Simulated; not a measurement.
CeS:
```xyz
2
Lattice="0.0000 2.8009 2.8009 2.8009 0.0000 2.8009 2.8009 2.8009 0.0000" Properties=species:S:1:pos:R:3 pbc="T T T"
Ce     0.0000     0.0000     0.0000
S      2.8009     2.8009     2.8009
```

Relaxed with PBEsol.

Map the electron localisation function on the plane through (0.000, 0.000, 0.000) spanned by u = [1, 0, 0] and v = [0, 1, -1] in lattice vectors, from DFT-PBEsol with PAW potentials.

x is the fraction of u, y of v (the angle between them is 90°; rows are the nearest grid lines); atoms in the plane: Ce at (0.00, 0.00), S at (0.50, 0.50).
```
|006998410010014899600|
|027998310111013899720|
|679996211222112699976|
|999984113454311489999|
|999842236787632248999|
|886422368999863224688|
|432123689999986321234|
|111136899888998631111|
|001368998545899863100|
|012479985101589974210|
|112589984000489985211|
|012479985101589974210|
|001368998545899863100|
|111136899888998631111|
|432123689999986321234|
|886422368999863224688|
|999842236787632248999|
|999984113454311489999|
|679996211222112699976|
|027998310111013899720|
|006998410010014899600|
```
Scale: ten equal steps from 0.000 (start of '0') to 0.877 (end of '9'), in the order '0123456789'; x runs from 0.000 to 1.00, y from 0.000 (bottom) to 1.00 (top).

The density is the valence pseudo-density with augmentation charge, so density and ELF within about 1 Å of a nucleus are not all-electron values.

Space group Fm-3m (rock salt). The workflow started from an entry of the Crystallography Open Database (COD). Its standing as an ambient phase is unchecked. The cell was relaxed with PBEsol under the symmetry of its start; its stability against distortions is not shown here. The workflow began spin-polarised and lost its moments, so the map and the cell are those of a non-magnetic state with delocalised 4f electrons; real CeS has local 4f moments on Ce³⁺ and a larger cell. The cell computed holds one magnetic atom, so no antiferromagnetic order was within reach. The 4f shell is in the valence. No Hubbard U is applied. Spin–orbit coupling is left out wherever it is not named.

Potentials: the later of the program's two PAW sets.
